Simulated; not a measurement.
The cell whose phonons are given is a generated cell of AlPd: the first start was made by placing the elements on the sites of a structure type, and the end was not matched to a known phase here, so it may be hypothetical.

Phonons of a relaxed structure of AlPd by density-functional perturbation theory (low response-accuracy setting, no LO–TO term) at Γ and zone-boundary points with q components 0 or ½ of the primitive reciprocal vectors. Method: PBEsol (plane waves to 420 eV, PAW, scalar-relativistic). Γ-centred k-mesh 16×10×12, Fermi–Dirac smearing 0.05 eV. The values are rounded to 5 cm⁻¹; in metals and narrow-gap cells they move by 10 % and more with mesh and smearing.

```
CELL_PARAMETERS angstrom
      2.85008     0.00000     0.00000
      0.00000     4.66605     0.00000
      0.00000     0.00000     4.35724
ATOMIC_POSITIONS crystal
  Al 0.00000 0.00000 0.11811
  Al 0.50000 0.50000 0.88189
  Pd 0.00000 0.50000 0.38081
  Pd 0.50000 0.00000 0.61919
```

Space group Pmmn (No. 59).

| q | wavenumbers (cm⁻¹; i marks imaginary) |
|---|---|
| Γ | 0 (×3), 110, 120, 165, 175, 195, 215, 290, 305, 310 |
| X (½, 0, 0) | 115 (×2), 125 (×2), 190 (×2), 235 (×2), 290 (×2), 325 (×2) |
| Y (0, ½, 0) | 75 (×2), 85 (×2), 140 (×2), 195 (×2), 250 (×2), 310 (×2) |
| S (½, ½, 0) | 115 (×2), 120 (×2), 190 (×2), 220 (×2), 295 (×2), 335 (×2) |

No instability shows at these points (nothing beyond 15i cm⁻¹, the threshold used here). Other wavevectors were not sampled, so this does not prove stability.

No spin polarisation in the result.
